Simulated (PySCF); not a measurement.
**CH5S+ (SMILES C[SH2+]): properties at several levels of theory**

**Molecular properties.** Highest occupied level: -17.69 eV (CAM-B3LYP/def2-TZVPD, PySCF) [1]. Highest occupied level: -19.47 eV (HF/def2-TZVPD, PySCF) [1]. Highest occupied level: -14.94 eV (PBE/def2-TZVPD, PySCF) [1]. Highest occupied level: -16.30 eV (PBE0/def2-TZVPD, PySCF) [1]. Mean static polarisability: 29.7 bohr³ (CAM-B3LYP/def2-TZVPD, PySCF) [1]. Mean static polarisability: 29.0 bohr³ (HF/def2-TZVPD, PySCF) [1]. Mean static polarisability: 30.1 bohr³ (PBE/def2-TZVPD, PySCF) [1]. Mean static polarisability: 29.6 bohr³ (PBE0/def2-TZVPD, PySCF) [1]. Orbital gap: 12.42 eV (CAM-B3LYP/def2-TZVPD, PySCF) [1]. Orbital gap: 16.32 eV (HF/def2-TZVPD, PySCF) [1]. Orbital gap: 7.55 eV (PBE/def2-TZVPD, PySCF) [1]. Orbital gap: 9.97 eV (PBE0/def2-TZVPD, PySCF) [1].

[1] gas phase, geometry B3LYP-D3(BJ)/def2-TZVP.

Read each number with its level of theory.
